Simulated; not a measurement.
The relaxed structure here is a generated cell of TaS2: the first start was made by placing the elements on the sites of a structure type, and the end was not matched to a known phase here, so it may be hypothetical. Known forms of TaS2 include space group No. 164.

One stationary structure of TaS2. All values below come from PBE (plane waves to 420 eV, PAW, scalar-relativistic).

```
CELL_PARAMETERS angstrom
      0.00000     3.96324     5.06803
      2.27811     0.00000     5.06803
      2.27811     3.96324     0.00000
ATOMIC_POSITIONS crystal
  S  0.67073 0.32927 0.67073
  S  0.32927 0.67073 0.32927
  S  0.57927 0.92073 0.57927
  S  0.92073 0.57927 0.92073
  Ta 0.00000 0.00000 0.00000
  Ta 0.25000 0.25000 0.25000
```

**Question.** Find the space group and the Wyckoff positions (tolerance 0.01 Å).

**Answer.** Space group Fddd, origin choice 1 (No. 70); a = 4.5562 Å, b = 7.9265 Å, c = 10.1361 Å, α = β = γ = 90.00°

| atom | site | symmetry | x | y | z |
|---|---|---|---|---|---|
| S | 16f | .2. | 0.0000 | 0.3293 | 0.0000 |
| Ta | 8a | 222 | 0.0000 | 0.0000 | 0.0000 |

**Question.** Give the shortest distances between elements (the closest pairs, up to four, under 3.6 Å).

**Answer.** S–S 2.60 Å; S–Ta 2.61 Å; Ta–Ta 3.41 Å.

The volume per atom is 15.25 Å³. The density is 8.89 g/cm³ and the band gap comes out as zero (metallic). The density of states at the Fermi level is about 0.29 states/eV/atom (0.05 eV Fermi–Dirac broadening, 13×13×13 k-mesh).

No spin polarisation in the result.

The run could not lose the symmetry of its start: the end is stationary, and may be a saddle point rather than a minimum.
